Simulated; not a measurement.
With plane-wave PAW PBE, Yb in the fcc (Cu type) structure (Fm-3m) relaxes to a = 5.222 Å. Yb has 12 nearest neighbours from 3.69 Å (cuboctahedral).

Electronic character: barely metallic, close to a semimetal. On the 14×14×14 mesh, filled and empty bands are 0.02 eV apart, less than the smearing width of 0.1 eV. The magnetic state found is non-magnetic (starting moments vanished).

Its a lies over 2 % below the tabulated measurement of 5.49 Å. The 4f shell stays nearly full (13.8 electrons), as in divalent Yb, so a change to trivalent Yb doesn't explain the short a.

The cell was relaxed with PBE under the symmetry of its start. The workflow began spin-polarised and lost its moments. The 4f shell is in the valence. No Hubbard U is applied. Spin–orbit coupling is left out wherever it is not named.

Potentials: the earlier of the program's two PAW sets.
